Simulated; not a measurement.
SnSe in space group Cmcm (No. 63; Sn on 4c, Se on 4c), DFT-PBE with PAW potentials. The conduction-band minimum lies on the Y–C0 line, 13 % of the way from Y, with 2 equivalent valleys. Second derivatives d²E/dk² of the lowest band at one valley (eV·Å²), along Cartesian directions:

```
direction  d²E/dk²
---------  -------
[100]        2.108
[010]        95.18
[001]        7.441
[110]        48.72
[101]        4.775
[011]        51.39
```

### Question
Find the principal effective masses, the density-of-states mass and the conductivity mass.

### Answer
Off-diagonal terms follow from H_xy = H[110] − (H_xx + H_yy)/2, and m*/mₑ = 7.620 eV·Å² over each eigenvalue: 0.080, 1.0, 3.6. One valley's DOS mass (m₁m₂m₃)^(1/3) = 0.67, conductivity mass 3/(Σ 1/mᵢ) = 0.22 mₑ.

### Question
What effective density of states Nc follows at 300 K for parabolic valleys?

### Answer
Nc = 2.509e19 × 2 × (0.67)^(3/2) ≈ 2.8e19 cm⁻³.

This is a known high-temperature phase of the composition, computed here at zero pressure and temperature. The cell was relaxed with PBE under the symmetry of its start; whether a distortion lowers the energy is not shown. A crystal of weakly bound layers computed without a dispersion correction: the cell and the soft elastic constants depend strongly on that. Spin–orbit coupling is left out wherever it is not named.

Potentials: the later of the program's two PAW sets.

Edges and masses are those of Kohn–Sham bands, whose gap is no quasiparticle gap.
